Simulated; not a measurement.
The cell whose phonons are given is a generated cell of NbP: the first start was made by placing the elements on the sites of a structure type, and the end was not matched to a known phase here, so it may be hypothetical.

Phonons of a relaxed structure of NbP by density-functional perturbation theory (low response-accuracy setting, no LO–TO term) at Γ and zone-boundary points with q components 0 or ½ of the primitive reciprocal vectors. The numbers are results of PBEsol (plane waves to 420 eV, PAW, scalar-relativistic), not measurements. Γ-centred k-mesh 8×8×10, Fermi–Dirac smearing 0.05 eV. The values are rounded to 5 cm⁻¹; in metals and narrow-gap cells they move by 10 % and more with mesh and smearing.

```xyz
6
Lattice="5.5237 0.0000 0.0000 -2.7619 4.7837 0.0000 0.0000 0.0000 3.9854" Properties=species:S:1:pos:R:3 pbc="T T T"
Nb     2.7619     0.0000     0.0000
Nb     1.3809     2.3918     0.0000
Nb    -1.3809     2.3918     0.0000
P      0.0000     0.0000     0.0000
P      0.0000     3.1891     1.9927
P      2.7619     1.5946     1.9927
```

Space group P6/mmm (No. 191), AFLOW prototype AB_hP6_191_f_ad (B35, as in CoSn).

```tsv
q	wavenumbers (cm⁻¹; i marks imaginary)
Γ	0 (×3), 125, 150 (×2), 175, 205 (×2), 225 (×2), 250 (×4), 270, 395, 410
M (½, 0, 0)	25i, 115, 125, 140 (×2), 155, 170, 185 (×2), 210, 225, 230, 235, 260, 275, 285, 370, 385
A (0, 0, ½)	100i (×2), 95 (×2), 130, 155, 210, 220 (×2), 230 (×2), 240, 245 (×2), 305 (×2), 400, 420
L (½, 0, ½)	65i, 40i, 85, 135, 140, 150, 160, 195, 210, 220, 230 (×2), 235, 270, 285, 295, 400, 410
```

Problem. What do these wavenumbers say about the structure?

Solution. It is dynamically unstable: imaginary modes at M (½, 0, 0) (25i cm⁻¹), A (0, 0, ½) (100i cm⁻¹), L (½, 0, ½) (65i cm⁻¹).

Problem. The atoms are displaced along the most unstable mode at A (0, 0, ½) (one member of a degenerate set) (largest move 0.15 Å) and cell and atoms are relaxed. What results?

Solution. The pattern moves Nb by 0.84, P by 1.00 (largest amplitude of each element, relative to the largest of all) and lowers the symmetry to Cmmm (No. 65) in a cell of 12 atoms. On relaxation it does not go back: it reaches Cmmm (No. 65), 0.03 eV/atom below the parent; volume -2.4 %.

NbP is taken in the orthorhombic space group Cmmm (No. 65), Pearson symbol oS24. Lattice parameters: a = 5.5277 Å, b = 9.6293 Å, c = 7.7254 Å, α = 90.00°, β = 90.00°, γ = 90.00°. Nb1 on 4l has 4 P at 2.481–2.566 Å and 2 P at 2.781 Å and 4 Nb at 2.824 Å and 1 Nb at 3.208 Å. Nb2 on 8m is coordinated by 4 P at 2.521–2.585 Å and 2 P at 2.784 Å and 4 Nb at 2.764–2.824 Å. P1 on 4k has 6 Nb at 2.781–2.784 Å. P2 on 4i is surrounded by 6 Nb at 2.481–2.585 Å. P3 on 4j is coordinated by 1 P at 2.433 Å and 6 Nb at 2.521–2.566 Å. (Neighbours: up to the widest gap in distance over summed covalent radii, below 1.35, at either atom; cation-cation and far metal-metal contacts left out.)
(The calculation used a cell of 12 atoms; values per cell refer to that cell.)

Problem. The atoms are displaced along the most unstable mode at L (½, 0, ½) (largest move 0.15 Å) and cell and atoms are relaxed. What results?

Solution. The pattern moves Nb by 0.79, P by 1.00 (largest amplitude of each element, relative to the largest of all) and lowers the symmetry to Imma (No. 74) in a cell of 12 atoms. On relaxation it does not go back: it reaches Imma (No. 74), 0.02 eV/atom below the parent; volume -2.3 %.

Space group Imma (No. 74); a = 7.779 Å, b = 9.518 Å, c = 5.558 Å, α = 90.00°, β = 90.00°, γ = 90.00°

```
atom  site  symmetry       x       y       z
----  ----  --------  ------  ------  ------
Nb      8f       2..  0.2143  0.0000  0.0000
Nb      4c     .2/m.  0.2500  0.2500  0.2500
P       4d     .2/m.  0.2500  0.2500  0.7500
P       8h       m..  0.0000  0.0752  0.3091
```
(The calculation used a cell of 12 atoms; values per cell refer to that cell.)

No spin polarisation in the result.
